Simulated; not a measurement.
In₂HgTe₄ in space group I-4 (No. 82; In on 2c, Hg on 2a, Te on 8g, In on 2b) at seven volumes, PBE (plane waves, PAW), shape and atoms relaxed at each. One row is withheld.

```tsv
V (Å³/atom)	P (GPa)	gap on the k-mesh (eV)
33.881	2.55	0.53
34.998	1.52	0.54
36.115	0.68	0.54
37.232	0.00	0.53
38.348	-0.56	0.53
39.465	?	?
40.582	-1.41	0.50
```

Problem. Fit the shown pressures and predict the withheld one.

Solution. P = (3/2)B₀(x^(7/2) − x^(5/2))[1 + (3/4)(B′ − 4)(x − 1)] with x = (V₀/V)^(2/3). Least squares on the six rows gives V₀ = 37.227 Å³/atom, B₀ = 20.8 GPa, B′ = 5.61. At V = 39.465, x = 0.9618 and P = -1.03 GPa. The run itself gave -1.02 GPa.

Problem. Do the same for the gap.

Solution. A parabola in y = ln(V/V₀) gives E_g = 0.54 + (-0.2)y + (-2)y² eV; at y = 0.0584 that is 0.52 eV. The run gave 0.52 eV.

The workflow started from an entry of the Crystallography Open Database (COD). Its standing as an ambient phase is unchecked. Symmetry was held in the PBE relaxation; its stability against distortions is not shown here. Spin–orbit coupling is left out wherever it is not named.

Potentials: the later of the program's two PAW sets.
